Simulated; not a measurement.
**How far is this BiTe3 from the hull?**

Method: DFT PBE, scalar-relativistic, plane waves, PAW. All cells share a 420 eV cutoff and Γ-centred k meshes spaced about 0.3 Å⁻¹ or finer (0.25 for metals, 2π included). No spin polarisation.

Formation energies are uncorrected and refer to the elements' standard structures at the same level.

Temperature and zero-point effects are left out. No dispersion correction is applied, so the spacing and binding between layers, chains or molecules are poorly described (BiTe3 R-3m, Bi2Te3 R-3m). These runs have no spin–orbit coupling, which can matter for Bi and Te. The reference form of Te is held partly by dispersion forces, which this level lacks.

The competitors are the elements and 6 reference phases of this chemical system (from databases or known types: Bi2Te, Bi2Te3, Bi4Te3, Bi8Te9, BiTe, BiTe3), relaxed at the same level; other known phases may be missing.

The candidate was reached from: a cell proposed by chemical analogy.

```
CELL_PARAMETERS angstrom
2.19786 1.26893 16.98990
-2.19786 1.26893 16.98990
0.00000 -2.53787 16.98990
ATOMIC_POSITIONS crystal
Bi 0.37416 0.37416 0.37416
Bi 0.62584 0.62584 0.62584
Te 0.13222 0.13222 0.13222
Te 0.50000 0.50000 0.50000
Te 0.86778 0.86778 0.86778
Te 0.74191 0.74191 0.74191
Te 0.25809 0.25809 0.25809
Te 0.00000 0.00000 0.00000
```

Task: Is it stable, and against what?

Result: Not stable. Its formation energy is -0.120 eV/atom. The lowest competing mixture at this composition is this:

```
 phase     space group   source  share of atoms  ΔE_f (eV/atom)
    Te               -  element          0.3750           0.000
Bi2Te3  R-3m (No. 166)      COD          0.6250          -0.241
```

The mixture lies at -0.151 eV/atom, and the candidate lies 31 meV/atom above it (30 meV/atom from unrounded values). The candidate matches no cell in the subsets of the Crystallography Open Database and the Materials Project at hand. That margin is within the range where metastable phases are often made. Phonons aren't part of this comparison.
